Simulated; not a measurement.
CdGa₂Se₄:
```
CdGa2Se4
1.0
   -2.86264     2.86264     5.39232
    2.86264    -2.86264     5.39232
    2.86264     2.86264    -5.39232
Cd Ga Se
1 2 4
Direct
  0.00000   0.00000   0.00000
  0.25000   0.75000   0.50000
  0.50000   0.50000   0.00000
  0.86279   0.39538   0.97845
  0.60462   0.58306   0.46741
  0.41694   0.88434   0.02155
  0.11566   0.13721   0.53259
```

Relaxed with PBEsol. Special points in fractions of this cell's reciprocal vectors: Γ (0.000, 0.000, 0.000); X (0.000, 0.000, 0.500); P (0.250, 0.250, 0.250); N (0.000, 0.500, 0.000); M (0.500, 0.500, -0.500); S (0.320, 0.680, -0.320); S0 (-0.320, 0.320, 0.320); R (-0.141, 0.141, 0.500); G (0.500, 0.500, -0.141).

Problem. List the band energies nearest the valence-band maximum at these points for the unnamed program at the PBEsol with spin–orbit coupling level (PAW).

Solution. In eV from the valence-band maximum; about four levels below and three above (degenerate sets whole), none deeper than 8.9 eV; points with the same levels are listed once.

```csv
k,below,above
Γ,-0.11 -0.11 0.00 0.00,1.23 1.23 2.70 2.70
X,-0.57 -0.57 -0.53 -0.53,1.95 1.95 2.19 2.19
P,-0.81 -0.79 -0.78 -0.74,2.43 2.43 2.74 2.74
N,-1.12 -1.12 -0.52 -0.52,3.11 3.11 3.38 3.38
M,-1.00 -1.00 -1.00 -1.00,2.30 2.30 2.45 2.45
S,-0.77 -0.71 -0.61 -0.55,2.71 2.76 3.21
R,-0.84 -0.79 -0.59 -0.58,2.27 2.30 2.51
```

Space group I-4. The workflow started from a Materials Project entry (that database holds measured and hypothetical structures alike); the Crystallography Open Database files this formula in space group No. 82, but the cells were not matched. Its standing as an ambient phase is unchecked. The cell was relaxed with PBEsol under the symmetry of its start; whether a distortion lowers the energy is not shown.

Potentials: the later of the program's two PAW sets.
